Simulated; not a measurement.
A run. Input:

Input:
```yaml
crystal:
  lattice:
    - [-1.9941583233, 1.9941583233, 4.3769012035]
    - [1.9941583233, -1.9941583233, 4.3769012035]
    - [1.9941583233, 1.9941583233, -4.3769012035]
  atoms:
    - { symbol: Sc, position: [0.0, 0.0, 0.0] }
    - { symbol: Al, position: [0.75, 0.25, 0.5] }
    - { symbol: Al, position: [0.25, 0.75, 0.5] }
    - { symbol: Al, position: [0.5, 0.5, 0.0] }
kpoints:
  mp_grid: { grid: [14, 14, 14] }
basis: { xc_grid: 2 }
hamiltonian:
  xc: pbesol
  pseudopotentials: { kind: paw }
scf:
  occupations: { method: gaussian, width: 0.1 }
relax:
  f_tol: 0.002
  max_steps: 60
  cell: { stress_tol: 0.015 }
output: { eigenvalues: true }
```

Output (shortened):

```
Pseudopotential: Sc, paw, valence charge 11
Pseudopotential: Al, paw, valence charge 3
Functional definition: PBEsol
Crystal: 4 atoms, lattice volume = 69.622 Å³
Basis set: ecut = 420 eV, 1363 PW (Γ), exchange–correlation on 72×72×72 points (8 copies of the dense FFT grid, shifted against one another)
Bands: 14, of which v1, the nominal top of the filled ones, is band 10 counted from 1 (9 counted from 0)
Symmetry: 16 space group operations
Space group: I4/mmm (ITA 139), of the structure as read, at distance tolerance 4.1e-5 Å
k-points: 244 of 2744
SCF iter   1: F=—  HF=-3686.528528 eV  |F-HF|=—  |Δ(HF+E_count)|=         —  Δρ=4.26e-3  dr2=1.84e-2  ethr=1.77e-3  ⟨swp⟩=5.6  Hψ=20738  notcnv=0
preconditioner: auto → Kerker (q_TF=auto, 2.216 Å⁻¹)
SCF iter   2: F=—  HF=-3686.523863 eV  |F-HF|=—  |Δ(HF+E_count)|=   4.66e-3  Δρ=1.51e-3  dr2=2.91e-3  ethr=9.20e-5  ⟨swp⟩=2.8  Hψ=7826  notcnv=0  defer=10
SCF iter   3: F=—  HF=-3686.523183 eV  |F-HF|=—  |Δ(HF+E_count)|=   6.80e-4  Δρ=6.98e-4  dr2=6.90e-4  ethr=1.46e-5  ⟨swp⟩=1.8  Hψ=4300  notcnv=0  defer=10
SCF iter   4: F=—  HF=-3686.522981 eV  |F-HF|=—  |Δ(HF+E_count)|=   2.02e-4  Δρ=7.22e-5  dr2=4.45e-6  ethr=3.45e-6  ⟨swp⟩=2.0  Hψ=4678  notcnv=0  defer=10
SCF iter   5: F=—  HF=-3686.522985 eV  |F-HF|=—  |Δ(HF+E_count)|=   3.99e-6  Δρ=1.68e-5  dr2=2.20e-7  ethr=2.22e-8  ⟨swp⟩=2.1  Hψ=4762  notcnv=0  defer=10
SCF iter   6: F=-3686.522985 eV  HF=-3686.522985 eV  |F-HF|=4.01e-9  |Δ(HF+E_count)|=   3.87e-8  Δρ=2.67e-6  dr2=5.67e-9  ethr=5.00e-10  ⟨swp⟩=5.3  Hψ=14717  notcnv=0
SCF 1 converged in 6 iterations: F = -3686.522985 eV  dr2 = 5.67e-9
relax step   1: F+E_penalty+E_count = -3686.52298536 eV  Δ(F+E_penalty+E_count) = +0.000e0 eV  max|allowed force component| = 6.939e-18 eV/Å  Δτ_max = 0.0000 Å  P = -0.006 GPa  Ω = 69.622 Å³  (6 SCF iters, dr2 threshold 1.00e-7 eV, accepted)
Crystal: 4 atoms, lattice volume = 69.575 Å³
iter 1 solved again at ethr=3.98e-8 eV; its pass at ethr=3.10e-3 eV (dr2=7.97e-6 eV) is discarded
SCF iter   1: F=—  HF=-3686.523064 eV  |F-HF|=—  |Δ(HF+E_count)|=         —  Δρ=1.10e-4  dr2=1.01e-5  ethr=3.98e-8  ⟨swp⟩=2.1  Hψ=22891  notcnv=0
preconditioner: auto → Kerker (q_TF=auto, 2.216 Å⁻¹)
SCF iter   2: F=—  HF=-3686.523069 eV  |F-HF|=—  |Δ(HF+E_count)|=   4.67e-6  Δρ=6.43e-5  dr2=3.30e-6  ethr=3.98e-8  ⟨swp⟩=1.1  Hψ=3462  notcnv=0
SCF iter   3: F=-3686.523068 eV  HF=-3686.523068 eV  |F-HF|=5.16e-8  |Δ(HF+E_count)|=   6.36e-7  Δρ=9.73e-6  dr2=8.41e-8  ethr=5.33e-10  ⟨swp⟩=2.7  Hψ=12431  notcnv=0
SCF 2 converged in 3 iterations: F = -3686.523068 eV  dr2 = 8.41e-8
relax step   2: F+E_penalty+E_count = -3686.52306788 eV  Δ(F+E_penalty+E_count) = -8.251e-5 eV  max|allowed force component| = 2.602e-17 eV/Å  Δτ_max = 0.0000 Å  P = +0.034 GPa  Ω = 69.575 Å³  energy of the carried Pulay correction = +7.907e-6 eV  (3 SCF …
Crystal: 4 atoms, lattice volume = 69.607 Å³
iter 1 solved again at ethr=2.78e-9 eV; its pass at ethr=3.10e-3 eV (dr2=5.56e-7 eV) is discarded
SCF iter   1: F=—  HF=-3686.523087 eV  |F-HF|=—  |Δ(HF+E_count)|=         —  Δρ=3.44e-5  dr2=7.94e-7  ethr=2.78e-9  ⟨swp⟩=2.4  Hψ=23097  notcnv=0
preconditioner: auto → Kerker (q_TF=auto, 2.216 Å⁻¹)
SCF iter   2: F=—  HF=-3686.523092 eV  |F-HF|=—  |Δ(HF+E_count)|=   5.54e-6  Δρ=1.90e-5  dr2=2.37e-7  ethr=2.78e-9  ⟨swp⟩=2.4  Hψ=4516  notcnv=0
SCF iter   3: F=-3686.523092 eV  HF=-3686.523092 eV  |F-HF|=9.86e-9  |Δ(HF+E_count)|=   5.25e-8  Δρ=4.19e-6  dr2=1.47e-8  ethr=2.34e-10  ⟨swp⟩=2.3  Hψ=11887  notcnv=0
SCF 3 converged in 3 iterations: F = -3686.523092 eV  dr2 = 1.47e-8
relax step   3: F+E_penalty+E_count = -3686.52309225 eV  Δ(F+E_penalty+E_count) = -2.437e-5 eV  max|allowed force component| = 1.388e-17 eV/Å  Δτ_max = 0.0000 Å  P = +0.000 GPa  Ω = 69.607 Å³  energy of the carried Pulay correction = +7.246e-7 eV  (3 SCF …
Crystal: 4 atoms, lattice volume = 69.607 Å³
iter 1 solved again at ethr=8.79e-9 eV; its pass at ethr=3.10e-3 eV (dr2=1.76e-6 eV) is discarded
SCF iter   1: F=—  HF=-3686.523087 eV  |F-HF|=—  |Δ(HF+E_count)|=         —  Δρ=4.56e-6  dr2=1.61e-8  ethr=8.79e-9  ⟨swp⟩=3.0  Hψ=29720  notcnv=0
preconditioner: auto → Kerker (q_TF=auto, 2.216 Å⁻¹)
SCF iter   2: F=—  HF=-3686.523093 eV  |F-HF|=—  |Δ(HF+E_count)|=   5.69e-6  Δρ=2.20e-6  dr2=3.02e-9  ethr=8.06e-11  ⟨swp⟩=2.1  Hψ=4877  notcnv=0
SCF iter   3: F=—  HF=-3686.523093 eV  |F-HF|=—  |Δ(HF+E_count)|=  4.00e-10  Δρ=9.70e-7  dr2=6.47e-10  ethr=1.51e-11  ⟨swp⟩=1.0  Hψ=3416  notcnv=0
SCF iter   4: F=—  HF=-3686.523093 eV  |F-HF|=—  |Δ(HF+E_count)|=  1.49e-10  Δρ=9.59e-8  dr2=3.63e-12  ethr=3.24e-12  ⟨swp⟩=2.2  Hψ=4508  notcnv=0
SCF iter   5: F=-3686.523093 eV  HF=-3686.523093 eV  |F-HF|=0.00e0  |Δ(HF+E_count)|=  9.09e-13  Δρ=1.67e-8  dr2=2.01e-13  ethr=1.00e-12  ⟨swp⟩=4.1  Hψ=11324  notcnv=0
SCF 4 converged in 5 iterations: F = -3686.523093 eV  dr2 = 2.01e-13
relax step   4: F+E_penalty+E_count = -3686.52309308 eV  Δ(F+E_penalty+E_count) = -8.334e-7 eV  max|allowed force component| = 1.041e-17 eV/Å  Δτ_max = 0.0000 Å  P = +0.000 GPa  Ω = 69.607 Å³  stress off target by 1.38e-3 GPa  SCF on the basis re-selected at …
basis re-selected at this cell: Δ(F+E_penalty+E_count) = -8.334e-7 eV, ΔP = +0.000 GPa vs the last step
the relaxation is at rest under the 16 symmetry operations that the run kept from its start: a minimum is not shown …
SCF converged after 5 iterations
Stability not checked: this state was not tested for a lower state beside it, because too few of the mixer's solves of this state at the end of the SCF gave a …
Free energy (F): -3686.523093 eV
Harris-Foulkes:  -3686.523093 eV  (|F-HF|=0.00e0)
Internal energy: -3686.512136 eV  (E = F + TS)
E sigma→0 (E₀):  -3686.517615 eV
Entropy (-TS):   -0.010957 eV (-2.739 meV/atom)
Fermi energy:    8.579246 eV
--- Per-component energies (eV) ---
  E_band       = -130.181507
  E_kinetic    = 331.830220
  E_local      = -1011.723523  (includes V_loc(G=0)·N_el)
  E_nonlocal   = 116.035745
  E_hartree    = 389.417026
  E_xc         = -222.576711
  E_vxc        = -217.400388  (∫ρ·V_xc dr)
  E_paw        = -2296.903175  (= ΣΔE_a)
  E_vpaw       = -127.757628  (= ΣTr[D̂ρ^β])
  E_aug_tail   = 0.000002  (compensation charges beyond the density's cutoff)
  E_ewald      = -992.778163
  E_core_change = 0.186442  (= ΣΔE_core)
  E_smearing   = -0.010957  (= −TS)
  E_closure    = 0.000000  (closes the sum)
  Σ components = -3686.523093   (vs F -3686.523093, Δ=0.00e0)
  [band-id]    e_kinetic+e_local+e_nonlocal+2·e_hartree+e_vxc+e_vpaw+e_augmentation_tail = -130.181520   (vs E_band -130.181507, Δ=-1.31e-5)
--- Forces (eV/Å), atoms counted from 1 ---
  atom   1  Sc     0.00000000     0.00000000     0.00000000
  atom   2  Al     0.00000000     0.00000000     0.00000000
  atom   3  Al     0.00000000     0.00000000     0.00000000
  atom   4  Al     0.00000000     0.00000000     0.00000000
  max |Σ_I F_I| component: 1.39e-17 eV/Å
--- Stress (GPa, compression-positive) ---
        0.000944       0.000000       0.000000
        0.000000       0.000944       0.000000
        0.000000       0.000000      -0.001379
  P = ⅓ Tr σ = 0.0002 GPa (0.002 kbar)
--- Band table (eV; the first three rows and the last of 244) ---
  k-point 0: bands = ["-39.9711", "-18.7720", "-18.7516", "-18.7516", "-0.9374", "6.0545", "6.3393", "7.5475", "7.5475", "7.6462", "10.1707", "10.2141", "10.2141", "10.3379"]
  k-point 1: bands = ["-39.9709", "-18.7717", "-18.7536", "-18.7532", "-0.8384", "6.1361", "6.2549", "7.1442", "7.4897", "7.5534", "9.3628", "10.4408", "10.6940", "10.8676"]
  k-point 2: bands = ["-39.9704", "-18.7710", "-18.7591", "-18.7579", "-0.5443", "6.0383", "6.3517", "6.3970", "7.1544", "7.5787", "8.3503", "10.9386", "11.0480", "11.1385"]
  k-point 243: bands = ["-39.9710", "-18.7784", "-18.7522", "-18.7522", "0.6283", "1.5093", "6.7856", "7.6118", "7.6118", "8.7821", "10.0794", "10.0794", "10.5282", "12.1918"]
--- Relaxed structure (3 steps of the walk, 3 accepted, 1 SCFs on fresh bases) ---
  F+E_penalty+E_count = -3686.52309308 eV   max|allowed force component| = 1.041e-17 eV/Å   (the final SCF, on the basis selected at the relaxed cell)
  cell:  # Å, volume = 69.6070 Å³
    - [-1.9956290663325003, 1.9956290663325003, 4.369514948617707]
    - [1.9956290663325003, -1.9956290663325003, 4.369514948617707]
    - [1.9956290663325003, 1.9956290663325003, -4.369514948617707]
  atoms:
    - { symbol: Sc, position: [0.0, 0.0, 0.0] }
    - { symbol: Al, position: [0.75, 0.24999999999999997, 0.4999999999999999] }
    - { symbol: Al, position: [0.24999999999999997, 0.75, 0.4999999999999999] }
    - { symbol: Al, position: [0.5, 0.5, 0.0] }
```

Cost: roughly 80 core-seconds on shared cores.

The workflow started from a Materials Project entry (that database holds measured and hypothetical structures alike); the Crystallography Open Database copy checked does not list it. Whether it is the stable phase at ambient conditions was not checked. Symmetry was held in the PBEsol relaxation; its stability against distortions is not shown here. No spin polarisation was allowed.

Potentials: the later of the program's two PAW sets.

The program is a plane-wave DFT code.
